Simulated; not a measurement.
With plane-wave PAW PBE, W₃N in the A15 (Cr3Si type) structure (Pm-3n) relaxes to a = 4.838 Å. Its formation energy from the elements is 1290 meV/atom, with no fitted shifts.

Electronic character: metallic (no gap). Gap from PBE with spin–orbit coupling: none (metallic). The magnetic state found is non-magnetic (starting moments vanished).

An equation-of-state fit gives a bulk modulus of 244 GPa.

The start of the workflow was typed in or built on a structure type; neither database checked (COD, Materials Project) lists it. Whether it is the stable phase at ambient conditions was not checked. Symmetry was held in the PBE relaxation; its stability against distortions is not shown here. The workflow began spin-polarised and lost its moments. Its formation energy is positive at this level, so the cell may be metastable or incomplete. The references are the lowest solids computed at this level, not always the standard phases (solids in place of the gases). Spin–orbit coupling is left out wherever it is not named.

Potentials: the earlier of the program's two PAW sets.
